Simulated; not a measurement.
SF6 on a (110) slab of GaSb (F-43m (No. 216)), 4 planes, outer planes GaSb (top) and GaSb (bottom), 1 a cell of 53.1 Å², relaxed and still whole (its atoms last):

```
CELL_PARAMETERS angstrom
8.66808 0.00000 0.00000
0.00000 6.12926 0.00000
0.00000 0.00000 26.79186
ATOMIC_POSITIONS crystal
Ga 0.25000 0.50000 0.29860
Ga 0.75000 0.50000 0.29860
Sb 0.50000 0.25000 0.29860
Sb 0.00000 0.25000 0.29860
Ga 0.50000 0.00000 0.37948
Ga 0.00000 0.00000 0.37948
Sb 0.75000 0.75000 0.37948
Sb 0.25000 0.75000 0.37948
Ga 0.75017 0.50809 0.46571
Ga 0.24980 0.50828 0.46575
Sb 0.00002 0.25821 0.45996
Sb 0.49994 0.25813 0.45998
Ga 0.00017 0.94239 0.52606
Ga 0.49988 0.93917 0.52548
Sb 0.24955 0.72382 0.55285
Sb 0.75055 0.72414 0.55270
S 0.52076 0.24596 0.66819
F 0.34047 0.27133 0.67878
F 0.70084 0.21983 0.65718
F 0.49929 0.98793 0.66288
F 0.54195 0.50338 0.67315
F 0.55220 0.21814 0.72649
F 0.48911 0.27325 0.60940
```

Level of theory: DFT PBE+D3(BJ), scalar-relativistic, plane waves, PAW. Settings: cutoff 420 eV, Γ-centred mesh 2×3×1 on the computed 23-atom cell, Gaussian smearing of 0.10 eV; no spin polarisation. The cell repeats along c with a dipole correction in the vacuum.

It binds with 0.25 eV a molecule against the clean slab and the free molecule (no zero-point or thermal terms); its shortest contact is F–Ga 3.04 Å. Take first-order desorption with no barrier to adsorption, no reaction on the face and an assumed prefactor of 10^13 s⁻¹.

(1) How long does a molecule stay at 573 K?

(2) Where does its peak lie in a desorption experiment heated at 5 K/s?

(3) Is this physisorption or chemisorption?

The clean reference is an ideal cut relaxed in this small cell. 

Answers

(1) τ = ν⁻¹·exp(E/k_BT) with k_BT = 0.0494 eV: E/k_BT = 5.1, so τ ≈ 2×10^-11 s. At about one hit a site a second (10⁻⁶ mbar) the coverage is near τ × 1 s⁻¹, so a layer needs more than atmospheric pressure.

(2) The peak obeys E/(k_B·T_p²) = (ν/β)·exp(−E/k_BT_p). Solving gives T_p ≈ 98 K (E/k_BT_p = 29.5). An error of 0.1 eV in E moves it by about 39 K, and larger molecules have larger prefactors, which lowers it.

(3) The tightest contact, F–Ga 3.04 Å, is 1.70 times the sum of covalent radii, and deformation and lateral interaction add up to -0.02 eV; under 0.01 e cross the plane between them. This is physisorption.

Wall time of the runs, where recorded: PBE+D3(BJ) cell relaxation (2 atoms), 2.3 s; PBE+D3(BJ) single point (3 runs, 7 to 23 atoms), 4.2 to 26 s each; PBE+D3(BJ) relaxation (4 runs, 7 to 23 atoms), 11 s to 18 min each. They ran on 4 threads of various AMD EPYC and Intel Xeon processors. Launch command of the longest: `dft run input.yaml --threads 4 --pin off --max-ram 12288MiB --backend cpu --events-out ev --progress --plain --runs-dir out`. This isn't a like-for-like benchmark. The hosts were shared, so the times are rough. The program was a development build.
